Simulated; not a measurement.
A run. Input:

Input:
```yaml
crystal:
  lattice:
    - [0.0, 1.917950391, 1.917950391]
    - [1.917950391, 0.0, 1.917950391]
    - [1.917950391, 1.917950391, 0.0]
  atoms:
    - { symbol: Ir, position: [0.0, 0.0, 0.0] }
kpoints:
  mp_grid: { grid: [18, 18, 18] }
  band_path:
    path:
      - [[0.0, 0.0, 0.0], [0.5, 0.0, 0.5], [0.625, 0.25, 0.625]]  # Γ-X-U
      - [[0.375, 0.375, 0.75], [0.0, 0.0, 0.0], [0.5, 0.5, 0.5], [0.5, 0.25, 0.75], [0.5, 0.0, 0.5]]  # K-Γ-L-W-X
    npoints: 18
hamiltonian:
  xc: r2scan
  dispersion: d4
  pseudopotentials: { paw: { folder: ./paw }, kind: paw }
scf:
  n_extra_bands: 8
  convergence: { dr2_threshold: 0.0000000001 }
  occupations: { method: gaussian, width: 0.1 }
checkpoint: { write: metal.run }
output:
  forces: true
  stress: true
  eigenvalues: true
  cutoff_correction: 700 eV
  dos:
    e_range: [-15.0, 12.0]
    de: 0.05
    nscf_kmesh: { grid: [28, 28, 28] }
    projected: { site_lists: { cell: [Ir] } }
```

Output (shortened):

```
Pseudopotential: Ir, paw, valence charge 17
Functional definition: r2SCAN
Crystal: 1 atoms, lattice volume = 14.110 Å³
Basis set: ecut = 500 eV, 339 PW (Γ), exchange–correlation on 80×80×80 points (64 copies of the dense FFT grid, shifted against one another)
Bands: 17, of which v1, the nominal top of the filled ones, is band 9 counted from 1 (8 counted from 0)
Symmetry: 48 space group operations
Space group: Fm-3m (ITA 225), of the structure as read, at distance tolerance 2.4e-5 Å
k-points: 195 of 5832
iter 1 solved again at ethr=8.66e-4 eV; its pass at ethr=3.10e-3 eV (dr2=1.47e-1 eV) is discarded
SCF iter   1: F=—  HF=-11950.326923 eV  |F-HF|=—  |Δ(HF+E_count)|=         —  Δρ=4.22e-2  dr2=1.53e-1  dr2_τ=2.02e-2  ethr=8.66e-4  ⟨swp⟩=1.7  Hψ=22105  notcnv=0
preconditioner: auto → none
SCF iter   2: F=—  HF=-11950.338298 eV  |F-HF|=—  |Δ(HF+E_count)|=   1.14e-2  Δρ=1.78e-2  dr2=8.26e-3  dr2_τ=6.34e-3  ethr=8.66e-4  ⟨swp⟩=2.8  Hψ=6187  notcnv=0
SCF iter   3: F=—  HF=-11950.343946 eV  |F-HF|=—  |Δ(HF+E_count)|=   5.65e-3  Δρ=8.68e-3  dr2=2.30e-3  dr2_τ=3.06e-4  ethr=4.86e-5  ⟨swp⟩=1.1  Hψ=3919  notcnv=0
SCF iter   4: F=—  HF=-11950.345668 eV  |F-HF|=—  |Δ(HF+E_count)|=   1.72e-3  Δρ=3.47e-4  dr2=1.54e-5  dr2_τ=1.85e-6  ethr=1.35e-5  ⟨swp⟩=2.0  Hψ=3934  notcnv=0
SCF iter   5: F=—  HF=-11950.345677 eV  |F-HF|=—  |Δ(HF+E_count)|=   9.16e-6  Δρ=1.09e-4  dr2=9.09e-7  dr2_τ=1.87e-7  ethr=9.08e-8  ⟨swp⟩=2.2  Hψ=4578  notcnv=0
SCF iter   6: F=—  HF=-11950.345678 eV  |F-HF|=—  |Δ(HF+E_count)|=   9.50e-7  Δρ=8.97e-6  dr2=8.14e-9  dr2_τ=5.23e-10  ethr=5.35e-9  ⟨swp⟩=2.5  Hψ=4624  notcnv=0
SCF iter   7: F=-11950.345678 eV  HF=-11950.345678 eV  |F-HF|=7.82e-11  |Δ(HF+E_count)|=   5.47e-9  Δρ=1.02e-6  dr2=8.30e-11  dr2_τ=1.98e-11  ethr=1.00e-12  ⟨swp⟩=4.8  Hψ=14353  notcnv=0
SCF 1 converged in 7 iterations: F = -11950.345678 eV  dr2 = 8.30e-11
NSCF: frozen V_eff on 110 k-points
NSCF: frozen V_eff on 624 k-points
SCF converged after 7 iterations
Free energy (F): -11950.345678 eV
Harris-Foulkes:  -11950.345678 eV  (|F-HF|=7.82e-11)
Internal energy: -11950.340826 eV  (E = F + TS)
E sigma→0 (E₀):  -11950.343252 eV
Entropy (-TS):   -0.004851 eV (-4.851 meV/atom)
Estimated correction to a cutoff of 700 eV: -0.001783 eV
Fermi energy:    25.687101 eV
--- Per-component energies (eV) ---
  E_band       = -99.866860
  E_kinetic    = 540.666185
  E_local      = -1097.398242  (includes V_loc(G=0)·N_el)
  E_nonlocal   = 191.593362
  E_hartree    = 411.755184
  E_xc         = -217.160589
  E_vxc        = -281.776799  (∫ρ·V_xc dr)
  E_paw        = -9292.165197  (= ΣΔE_a)
  E_vpaw       = -294.013778  (= ΣTr[D̂ρ^β])
  E_aug_tail   = 0.000261  (compensation charges beyond the density's cutoff)
  E_vtau       = 17.551479  (kinetic-family band-sum trace: ∫τ·v_τ [+ j·A + Jᵃ·Aᵃ] dr)
  E_ewald      = -2487.015872
  E_disp       = -0.298878  (pairwise vdW)
  E_core_change = -0.317041  (= ΣΔE_core)
  E_smearing   = -0.004851  (= −TS)
  E_closure    = 0.000000  (closes the sum)
  Σ components = -11950.345678   (vs F -11950.345678, Δ=0.00e0)
  [band-id]    e_kinetic+e_local+e_nonlocal+2·e_hartree+e_vxc+e_vpaw+e_augmentation_tail+e_vtau = -99.867164   (vs E_band -99.866860, Δ=-3.04e-4)
--- Forces (eV/Å), atoms counted from 1 ---
  atom   1  Ir     0.00000000     0.00000000     0.00000000
  max |Σ_I F_I| component: 0.0 eV/Å
--- Stress (GPa, compression-positive) ---
        0.000089       0.000000       0.000000
        0.000000       0.000089       0.000000
        0.000000       0.000000       0.000089
  P = ⅓ Tr σ = 0.0001 GPa (0.001 kbar)
--- Band table (eV; the first three rows and the last of 195) ---
  k-point 0: bands = ["-69.3552", "-25.1245", "-25.1245", "-25.1245", "14.0996", "21.6220", "21.6220", "21.6220", "24.3491", "24.3491", "39.9012", "45.7008", "45.7008", "45.7008", "51.7864", "60.8353", "60.8353"]
  k-point 1: bands = ["-69.3529", "-25.1515", "-25.1282", "-25.1282", "14.2448", "21.5432", "21.6846", "21.6846", "24.3082", "24.3082", "40.1513", "45.0555", "45.9397", "45.9397", "52.5841", "59.1954", "60.0474"]
  k-point 2: bands = ["-69.3464", "-25.2288", "-25.1387", "-25.1387", "14.6648", "21.3416", "21.8478", "21.8478", "24.2195", "24.2195", "40.8391", "43.7062", "46.6369", "46.6369", "53.9940", "56.9354", "58.1397"]
  k-point 194: bands = ["-69.2544", "-25.7344", "-25.6489", "-25.4504", "19.0491", "20.0441", "21.1505", "23.8399", "27.2402", "34.3337", "34.3937", "35.7485", "39.5935", "51.1580", "51.9046", "54.5909", "60.5131"]
```

Cost: around 20 core-seconds (rough) on shared cores.

The cell was relaxed with r²SCAN+D4 under the symmetry of its start. No spin polarisation was allowed. The pairwise dispersion correction was not fitted to metals. Spin–orbit coupling is left out wherever it is not named.

Potentials: the earlier of the program's two PAW sets. The files were generated under PBE; for other functionals the program regenerates the frozen cores, and for LDA and PBEsol the local potential too.

The program is a plane-wave DFT code.
